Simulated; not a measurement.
The relaxed structure here is a generated cell of SnS: the first start was made by placing the elements on the sites of a structure type, and the end was not matched to a known phase here, so it may be hypothetical. Known forms of SnS include space group No. 62.

A relaxed structure of SnS. Method: PBEsol (plane waves to 420 eV, PAW, scalar-relativistic).

```xyz
8
Lattice="13.9910 0.0000 0.0000 0.0000 3.6852 0.0000 0.0000 0.0000 3.7194" Properties=species:S:1:pos:R:3 pbc="T T T"
Sn    10.4933     2.7097     2.1693
Sn     3.4978     0.9755     2.1693
Sn     6.9955     1.8426     2.9178
Sn     0.0000     1.8426     2.9178
S      8.7331     3.6749     0.2347
S      1.7376     0.0103     0.2347
S      5.2579     0.0103     0.2347
S     12.2534     3.6749     0.2347
```

**Question.** Determine the symmetry and give the standard cell with its independent sites.

**Answer.** Space group Pma2 (No. 28); a = 13.9910 Å, b = 3.6852 Å, c = 3.7194 Å, α = β = γ = 90.00°

| atom | site | symmetry | x | y | z |
|---|---|---|---|---|---|
| Sn | 2c | m.. | 0.2500 | 0.2647 | 0.5832 |
| Sn | 2b | ..2 | 0.5000 | 0.5000 | 0.7845 |
| S | 4d | 1 | 0.1242 | 0.0028 | 0.0631 |

**Question.** Give the shortest distances between elements (the closest pairs, up to four, under 3.6 Å).

**Answer.** S–Sn 2.69 Å; S–S 3.48 Å.

- Volume per atom: 23.97 Å³
- Band gap: no gap (metallic)
- Density of states at the Fermi level: about 0.22 states/eV/atom (0.05 eV Fermi–Dirac broadening, 4×13×13 k-mesh)

No spin polarisation in the result.

It was reached from a disturbed copy of a P4₂/mmc (No. 131) cell, against which it lies -0.14 eV/atom.
